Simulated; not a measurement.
CdSe in space group P6_3mc (No. 186; Pearson symbol hP12) at seven volumes, plane-wave PAW PBEsol, shape and atoms relaxed at each. One row is withheld.

```tsv
V (Å³/atom)	P (GPa)	gap on the k-mesh (eV)
25.593	6.11	0.68
26.437	3.71	0.62
27.281	1.70	0.56
28.125	0.00	0.50
28.968	?	?
29.812	-2.65	0.38
30.656	-3.66	0.33
```

**Question.** Fit the shown pressures and predict the withheld one.

**Answer.** Third-order Birch–Murnaghan: P = (3/2)B₀(x^(7/2) − x^(5/2))[1 + (3/4)(B′ − 4)(x − 1)] with x = (V₀/V)^(2/3). Least squares on the six rows gives V₀ = 28.124 Å³/atom, B₀ = 51.95 GPa, B′ = 4.67. At V = 28.968, x = 0.9805 and P = -1.43 GPa. The run itself gave -1.44 GPa.

**Question.** Do the same for the gap.

**Answer.** A parabola in y = ln(V/V₀) gives E_g = 0.50 + (-2.0)y + (0)y² eV; at y = 0.0296 that is 0.44 eV. The run gave 0.44 eV.

A made-up cell: these elements were put on the sites of a structure type. Its sites differ from those of the usual phase in this space group: another stacking or structure type. The cell was relaxed with PBEsol under the symmetry of its start; whether a distortion lowers the energy is not shown. Spin–orbit coupling is left out wherever it is not named.

Potentials: the later of the program's two PAW sets.
